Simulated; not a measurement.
Nb2O5:
```yaml
crystal:
  lattice:
    - [6.44735, 1.91194, 0.00000]
    - [-6.44735, 1.91194, 0.00000]
    - [-0.04938, 0.00000, 3.98262]
  atoms:
    - { symbol: Nb, position: [0.85364, 0.14636, 0.93346] }
    - { symbol: Nb, position: [0.14636, 0.85364, 0.06654] }
    - { symbol: O, position: [0.85122, 0.14878, 0.48797] }
    - { symbol: O, position: [0.14878, 0.85122, 0.51203] }
    - { symbol: O, position: [0.00000, 0.00000, 0.00000] }
    - { symbol: O, position: [0.68479, 0.31521, 0.00395] }
    - { symbol: O, position: [0.31521, 0.68479, 0.99605] }
```

Relaxed with r²SCAN. Special points in fractions of this cell's reciprocal vectors: Γ (0.000, 0.000, 0.000); C (0.272, 0.272, 0.000); C2 (-0.272, 0.728, 0.000); Y2 (-0.500, 0.500, 0.000); M2 (-0.500, 0.500, 0.500); D (-0.271, 0.729, 0.500); D2 (0.271, 0.271, 0.500); A (0.000, 0.000, 0.500); L2 (0.000, 0.500, 0.500); V2 (0.000, 0.500, 0.000).

List the band energies nearest the valence-band maximum at these points for the unnamed program at the r²SCAN level (PAW).

In eV from the valence-band maximum; about four levels below and three above (degenerate sets whole), none deeper than 8.9 eV; points with the same levels are listed once.

```tsv
k	below	above
Γ	-1.21 -1.09 -0.95 -0.76	2.98 3.32 3.61
C	-1.20 -1.06 -1.05 -0.95	3.24 3.34 4.37
Y2	-1.22 -1.21 -1.05 -0.85	2.74 3.33 3.57
M2	-1.50 -1.50 -1.05 -0.13	3.87 5.14 5.30
D	-1.82 -0.41 -0.11 -0.05	3.42 4.80 5.32
A	-1.80 -1.33 -1.13 -0.19	4.11 5.11 5.45
L2	-1.57 -0.44 -0.15 0.00	3.36 4.85 5.34
V2	-1.20 -1.11 -1.02 -0.94	3.09 3.44 4.31
```

Space group C2/m. The workflow started from a Materials Project entry (that database holds measured and hypothetical structures alike); the Crystallography Open Database copy checked does not list it. COD files the formula under space group No. 3, 15, 139, so this cell is another polymorph or a model. Whether it is the stable phase at ambient conditions was not checked. The r²SCAN relaxation kept the symmetry of its start; its stability against distortions is not shown here. No spin polarisation was allowed. Scalar-relativistic: spin–orbit coupling is off unless named, which matters more the heavier the elements.

Potentials: the later of the program's two PAW sets.
